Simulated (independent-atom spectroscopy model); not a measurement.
## X-ray reflectivity of In / Nb / Si

Model calculation of the specular X-ray reflectivity by Parratt recursion with Névot-Croce roughness and Henke factors; no beam divergence or background; θ is the grazing angle of incidence, not 2θ. Photon energy 6930.3 eV; layers from the top.

```tsv
layer	density (g/cm³)	thickness (nm)	roughness of its top (nm)
In	7.01	22	0.93
Nb	7.46	8.97	0.21
Si	2.33	substrate	0.75
```

(θ (°), log₁₀ R): (0.090, -0.03), (0.130, -0.04), (0.170, -0.05), (0.210, -0.07), (0.250, -0.09), (0.290, -0.12), (0.330, -0.16), (0.370, -0.23), (0.410, -0.43), (0.450, -0.87), (0.490, -0.96), (0.530, -1.80), (0.570, -1.39), (0.610, -1.58), (0.650, -2.41), (0.690, -2.01), (0.730, -2.06), (0.770, -2.75), (0.810, -2.53), (0.850, -2.34), (0.890, -2.80), (0.930, -3.72), (0.970, -2.77), (1.010, -2.72), (1.050, -3.29), (1.090, -4.28), (1.130, -3.26), (1.170, -3.27), (1.210, -3.90), (1.250, -4.23), (1.290, -3.69), (1.330, -3.85), (1.370, -5.10), (1.410, -4.28), (1.450, -3.86), (1.490, -4.03), (1.530, -4.93), (1.570, -4.83), (1.610, -4.29), (1.650, -4.39), (1.690, -5.07), (1.730, -6.16), (1.770, -5.12), (1.810, -5.26), (1.850, -6.52), (1.890, -5.48), (1.930, -5.13), (1.970, -5.31), (2.010, -5.84), (2.050, -5.55)

The reflectivity stays below one half from 0.41° on. Away from its ends the grid shows 11 minima deeper than 0.02 in log₁₀ R, and log₁₀ R is -5.5 at 2.05°.
